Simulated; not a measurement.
**ZrB: balancing the decomposition**

Level of theory: DFT PBE, scalar-relativistic, plane waves, PAW. All cells share a 420 eV cutoff and Γ-centred k meshes spaced at most about 0.3 Å⁻¹ (about 0.25 or finer for metals, 2π included). No spin polarisation.

The zero of energy is the elements' standard structures at the same level; no fitted shifts are applied.

Temperature and zero-point effects are left out.

A trial structure of ZrB (reached from: TlPt type (P6/mmm); relaxed: space group P6/mmm (No. 191), a = 5.201 Å, c = 3.812 Å) has a formation energy of -0.200 eV/atom. At its composition the lowest mixture among the elements and 3 reference phases computed alike (others may be missing) consists of these:

```json
{"phase": "Zr (solid)", "source": "element", "ΔE_f (eV/atom)": "-0.001"}
{"phase": "ZrB2 (P6/mmm)", "source": "Materials Project", "ΔE_f (eV/atom)": "-1.019"}
```

The lowest database cell of Zr (-0.001) lies slightly below the reference, hence the non-zero entry.

**Question.** Write the balanced decomposition and find its energy per atom, per formula unit and per mole of formula units.

**Answer.** Balancing Zr and B gives 2 ZrB → Zr + ZrB2. The left side holds 4 atoms, and the products take 1/4 (Zr) and 3/4 (ZrB2) of them. The mixture therefore lies at 1/4 × (-0.001) + 3/4 × (-1.019) = -0.765 eV/atom. The reaction energy is -0.765 − (-0.200) = -0.565 eV/atom. Times 2 atoms that is -1.130 eV per ZrB, and times 96.485 it is -109 kJ per mole of ZrB. Decomposition is downhill, so the trial structure is unstable against this mixture.
